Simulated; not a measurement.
TiSe₂:
Space group P-3m1 (No. 164); a = b = 3.5597 Å, c = 6.3170 Å, α = β = 90.00°, γ = 120.00°

| atom | site | symmetry | x | y | z |
|---|---|---|---|---|---|
| Ti | 1a | -3m. | 0.0000 | 0.0000 | 0.0000 |
| Se | 2d | 3m. | 0.3333 | 0.6667 | 0.2403 |

Relaxed with r²SCAN.

### Question
Which orbitals make up the states near the Fermi level in DFT-r²SCAN with PAW potentials?

### Answer
Within 0.5 eV of the Fermi level: Ti 3d 70 %, Se 4p 26 %. Projections are on Löwdin-orthogonalised atomic valence shells; empty p or d shells of many metals are not among them.

### Question
Tabulate the density of states.

### Answer
States/eV per cell of 3 atoms, in 0.25 eV bins, energy from the Fermi level.

| E (eV) | total | Se 4p | Ti 3d | Se 4s |
|---|---|---|---|---|
| -7.85 | 0.00 | 0.00 | 0.00 | 0.00 |
| -7.60 | 0.00 | 0.00 | 0.00 | 0.00 |
| -7.35 | 0.00 | 0.00 | 0.00 | 0.00 |
| -7.10 | 0.00 | 0.00 | 0.00 | 0.00 |
| -6.85 | 0.00 | 0.00 | 0.00 | 0.00 |
| -6.60 | 0.00 | 0.00 | 0.00 | 0.00 |
| -6.35 | 0.00 | 0.00 | 0.00 | 0.00 |
| -6.10 | 0.00 | 0.00 | 0.00 | 0.00 |
| -5.85 | 0.00 | 0.00 | 0.00 | 0.00 |
| -5.60 | 0.00 | 0.00 | 0.00 | 0.00 |
| -5.35 | 0.50 | 0.35 | 0.07 | 0.01 |
| -5.10 | 1.21 | 0.87 | 0.18 | 0.02 |
| -4.85 | 1.52 | 1.11 | 0.22 | 0.04 |
| -4.60 | 2.31 | 1.75 | 0.31 | 0.06 |
| -4.35 | 4.39 | 3.52 | 0.59 | 0.09 |
| -4.10 | 3.03 | 2.39 | 0.40 | 0.09 |
| -3.85 | 1.37 | 0.99 | 0.21 | 0.07 |
| -3.60 | 1.66 | 1.19 | 0.36 | 0.04 |
| -3.35 | 1.84 | 1.34 | 0.42 | 0.02 |
| -3.10 | 2.89 | 2.09 | 0.68 | 0.04 |
| -2.85 | 5.35 | 3.60 | 1.57 | 0.08 |
| -2.60 | 5.75 | 3.44 | 2.16 | 0.06 |
| -2.35 | 2.64 | 1.96 | 0.55 | 0.06 |
| -2.10 | 2.32 | 1.83 | 0.37 | 0.05 |
| -1.85 | 2.50 | 2.03 | 0.36 | 0.05 |
| -1.60 | 2.75 | 2.31 | 0.34 | 0.04 |
| -1.35 | 2.35 | 1.95 | 0.32 | 0.02 |
| -1.10 | 1.35 | 1.07 | 0.24 | 0.01 |
| -0.85 | 0.95 | 0.74 | 0.18 | 0.01 |
| -0.60 | 0.70 | 0.55 | 0.14 | 0.00 |
| -0.35 | 0.43 | 0.33 | 0.09 | 0.00 |
| -0.10 | 0.23 | 0.14 | 0.08 | 0.00 |
| 0.15 | 1.07 | 0.17 | 0.86 | 0.01 |
| 0.40 | 1.97 | 0.27 | 1.62 | 0.02 |
| 0.65 | 3.33 | 0.43 | 2.81 | 0.03 |
| 0.90 | 1.73 | 0.31 | 1.39 | 0.00 |
| 1.15 | 2.11 | 0.54 | 1.53 | 0.01 |
| 1.40 | 7.22 | 1.06 | 6.07 | 0.01 |
| 1.65 | 5.87 | 0.79 | 4.93 | 0.01 |
| 1.90 | 0.70 | 0.15 | 0.54 | 0.00 |
| 2.15 | 0.00 | 0.00 | 0.00 | 0.00 |
| 2.40 | 0.98 | 0.29 | 0.62 | 0.04 |
| 2.65 | 3.00 | 1.00 | 1.79 | 0.09 |
| 2.90 | 3.05 | 1.15 | 1.71 | 0.07 |
| 3.15 | 3.95 | 1.62 | 2.11 | 0.08 |
| 3.40 | 4.09 | 1.61 | 2.21 | 0.13 |
| 3.65 | 0.93 | 0.33 | 0.52 | 0.05 |
| 3.90 | 0.00 | 0.00 | 0.00 | 0.00 |
| 4.15 | 0.00 | 0.00 | 0.00 | 0.00 |
| 4.40 | 0.00 | 0.00 | 0.00 | 0.00 |
| 4.65 | 0.00 | 0.00 | 0.00 | 0.00 |

Symmetry was held in the r²SCAN relaxation. No spin polarisation was allowed. A crystal of weakly bound layers computed without a dispersion correction: the cell and the soft elastic constants depend strongly on that. Spin–orbit coupling is left out wherever it is not named.

Potentials: the earlier of the program's two PAW sets.
